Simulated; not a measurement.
## Ca2Zr2Sn3Te2: a first pass over candidate cells

Method: DFT PBE, scalar-relativistic, plane waves, PAW. Each cell gets a short relaxation within its symmetry: 420 eV, a coarse mesh through Γ, smearing of 0.2 eV, at most 16 steps to 0.08 eV/Å and 0.8 GPa. No spin polarisation. Energies are free energies per atom, good to about 0.1 eV/atom between metallic cells, end volumes are rough, and groups of ends are read at 0.1 Å.

The candidates are structure types from databases with the species swapped and random cells on Wyckoff sites, with guessed sizes.

```
 #                 made from                               sites  V start (Å³/atom)
 1      random sites (P-62m)      Ca 2c; Zr 1a, 1b; Sn 3f; Te 2d               31.0
 2     random sites (P4/mmm)      Ca 2e; Zr 2g; Sn 2h, 1b; Te 2h               29.6
 3       random sites (R-3m)      Ca 6c; Zr 3b, 3a; Sn 9d; Te 6c               26.4
 4      random sites (P-3m1)      Ca 2d; Zr 1a, 1b; Sn 3e; Te 2c               30.3
 5  Bi2Te2Pb2S3 cell (P-3m1)      Ca 2d; Zr 2c; Sn 2d, 1b; Te 2d               26.3
 6     random sites (P6/mmm)      Ca 1b, 1a; Zr 2c; Sn 3f; Te 2d               25.7
 7  Bi2Te2Pb2S3 cell (P-3m1)      Ca 2c; Zr 2d; Sn 2d, 1b; Te 2d               26.3
 8      random sites (P-3m1)      Ca 2d; Zr 1b, 1a; Sn 3e; Te 2d               25.9
 9     random sites (P6/mmm)      Ca 2d; Zr 1a, 1b; Sn 3f; Te 2e               30.0
10      random sites (P-62m)      Ca 2d; Zr 1a, 1b; Sn 3f; Te 2c               28.6
11       random sites (R-3m)      Ca 3a, 3b; Zr 6c; Sn 9e; Te 6c               25.7
12       random sites (R-3m)      Ca 6c; Zr 6c; Sn 9e; Te 3b, 3a               31.3
13     random sites (P6/mmm)          Ca 2e; Zr 2c; Sn 3f; Te 2d               24.9
14      random sites (P-3m1)      Ca 1a, 1b; Zr 2d; Sn 3f; Te 2c               29.7
15       random sites (R-3m)      Ca 6c; Zr 6c; Sn 9d; Te 3a, 3b               24.9
16     random sites (P6/mmm)      Ca 2d; Zr 2e; Sn 3f; Te 1b, 1a               29.2
17       random sites (Cmmm)  Ca 4i; Zr 4f; Sn 4l, 2d; Te 2c, 2b               31.3
18       random sites (P6mm)  Ca 1a, 1a; Zr 2b; Sn 2b, 1a; Te 2b               31.5
19     random sites (P4/mmm)      Ca 2h; Zr 2e; Sn 1d, 2f; Te 2g               31.9
20       random sites (R-3m)      Ca 3b, 3a; Zr 6c; Sn 9d; Te 6c               31.2
```

Task: Rank the ends, and say which starts fall together.

Result: The lowest end has space group R-3m (No. 166) and 30.5 Å³/atom; only candidate 20 reaches it. The lowest start before relaxing, candidate 19, ends close behind. 1 other end lies within 0.1 eV/atom of it, so the top isn't resolved yet.

| # | E start (eV/atom) | E end (eV/atom) | end group | V end (Å³/atom) | finished | same end as |
| --- | --- | --- | --- | --- | --- | --- |
| 20 | 2.55 | 0.00 | R-3m | 30.5 | yes | - |
| 18 | 0.50 | 0.10 | P6mm | 28.3 | yes | - |
| 19 | 0.43 | 0.10 | P4/mmm | 31.2 | yes | - |
| 4 | 4.17 | 0.18 | P-3m1 | 38.4 | stopped early | - |
| 8 | 1.06 | 0.23 | P-3m1 | 31.7 | yes | - |
| 9 | 0.73 | 0.36 | P6/mmm | 39.2 | yes | - |
| 15 | 6.16 | 0.38 | R-3m | 43.4 | stopped early | - |
| 3 | 3.91 | 0.42 | R-3m | 30.5 | stopped early | - |
| 7 | 1.22 | 0.47 | P-3m1 | 29.8 | yes | - |
| 5 | 0.98 | 0.50 | P-3m1 | 28.7 | stopped early | - |
| 17 | 1.62 | 0.68 | Cmmm | 41.4 | yes | - |
| 10 | 2.95 | 0.77 | P-62m | 42.6 | yes | - |
| 1 | 2.49 | 0.84 | P-62m | 45.9 | yes | - |
| 13 | 7.43 | 0.85 | P6/mmm | 51.1 | yes | - |
| 6 | 4.58 | 0.86 | P6/mmm | 51.1 | yes | - |
| 11 | 5.16 | 0.87 | R-3m | 62.1 | stopped early | - |
| 14 | 1.39 | 0.88 | P6/mmm | 39.7 | yes | - |
| 16 | 1.64 | 0.92 | P6/mmm | 40.0 | yes | - |
| 2 | 1.77 | 0.95 | P4/mmm | 40.9 | yes | - |
| 12 | 2.75 | 1.58 | R-3m | 54.6 | yes | - |

Energies count from the lowest end; groups are read at 0.1 Å. Cells stopped early, at the step cap or the time limit, are upper bounds. Ends are matched loosely, so a merged end can be a slightly distorted copy, and ends listed apart can be strained forms of one structure.

Spin–orbit coupling, which can matter for Te, is left out. The runs shown took about 53 CPU minutes on Arm Neoverse V1, a shared host. Some candidate types were left out of the draw beforehand, so a known form may be missing.
